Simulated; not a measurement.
## TaI, single run

Launch command:

```bash
dft run input.yaml --threads 1 --pin off --max-ram 2560MiB --backend cpu --events-out ev --progress --plain --runs-dir out
```

Input:

```yaml
crystal:
  lattice:
    - [0.0, 3.085145, 3.085145]
    - [3.085145, 0.0, 3.085145]
    - [3.085145, 3.085145, 0.0]
  atoms:
    - { symbol: Ta, position: [0.0, 0.0, 0.0] }
    - { symbol: I, position: [0.5, 0.5, 0.5] }
  symmetry: { tolerance: 0.0003 }
kpoints:
  mp_grid: { grid: [5, 5, 5], shift: [0, 0, 0] }
magnetization:
  spin_polarized: false
scf:
  occupations: { method: fermi_dirac, width: 0.0777 }
  max_iter: 75
hamiltonian:
  pseudopotentials: { kind: paw }
  xc: r2scan
basis:
  ecutwfc: "120 eV"
output:
  forces: true
  stress: true
  eigenvalues: true
```

Origin of the cell: a known structure type with other elements, at an estimated volume, so it need not be a known compound.

Output (shortened):

```
SCF iter   1: F=—  HF=-17240.193366 eV  Δρ=4.78e-1  dr2=7.74e1  dr2_τ=5.37e0
SCF iter   2: F=—  HF=-17197.170915 eV  Δρ=2.37e-1  dr2=1.62e1  dr2_τ=2.48e-1  defer=6
SCF iter   3: F=—  HF=-17187.938639 eV  Δρ=3.89e-2  dr2=8.83e-1  dr2_τ=1.98e-2  defer=6
SCF iter   4: F=—  HF=-17187.816407 eV  Δρ=8.80e-3  dr2=5.33e-2  dr2_τ=8.00e-3  defer=1
SCF iter   5: F=—  HF=-17187.812499 eV  Δρ=2.56e-3  dr2=5.57e-3  dr2_τ=1.08e-3  defer=1
SCF iter   6: F=—  HF=-17187.812025 eV  Δρ=9.52e-4  dr2=6.93e-4  dr2_τ=1.96e-5  defer=1
SCF iter   7: F=—  HF=-17187.811965 eV  Δρ=2.42e-4  dr2=1.92e-5  dr2_τ=9.19e-7  defer=1
SCF iter   8: F=—  HF=-17187.811972 eV  Δρ=7.68e-5  dr2=2.53e-6  dr2_τ=8.59e-8  defer=1
SCF iter   9: F=-17187.811973 eV  HF=-17187.811973 eV  Δρ=1.30e-5  dr2=9.81e-8  dr2_τ=6.19e-9
SCF 1 converged in 9 iterations: F = -17187.811973 eV  dr2 = 9.81e-8
SCF converged after 9 iterations
Free energy (F): -17187.811973 eV
Harris-Foulkes:  -17187.811973 eV  (|F-HF|=9.21e-9)
Internal energy: -17187.656708 eV  (E = F + TS)
E sigma→0 (E₀):  -17187.734340 eV
Entropy (-TS):   -0.155265 eV (-77.633 meV/atom)
[… 16 lines left out …]
  Σ components = -17187.811973   (vs F -17187.811973, Δ=0.00e0)
--- Forces (eV/Å), atoms counted from 1 ---
  atom   1  Ta    -0.000000     0.000000     0.000000
  atom   2  I      0.000000     0.000000     0.000000
  max |Σ_I F_I| component: 0.0 eV/Å
--- Stress (GPa, compression-positive) ---
      -78.899190       0.000000       0.000000
       -0.000000     -78.899190      -0.000000
        0.000000      -0.000000     -78.899190
  P = ⅓ Tr σ = -78.8992 GPa (-788.992 kbar)
```

What went wrong?

It holds a cutoff far too low: `basis.ecutwfc` typed as "120 eV". Self-consistency was reached. Its numbers aren't properties of the system.

The run took 1.1 s on 1 thread of Arm Neoverse V1, on a shared host, peak memory 0.27 GiB, from the program's own first density.
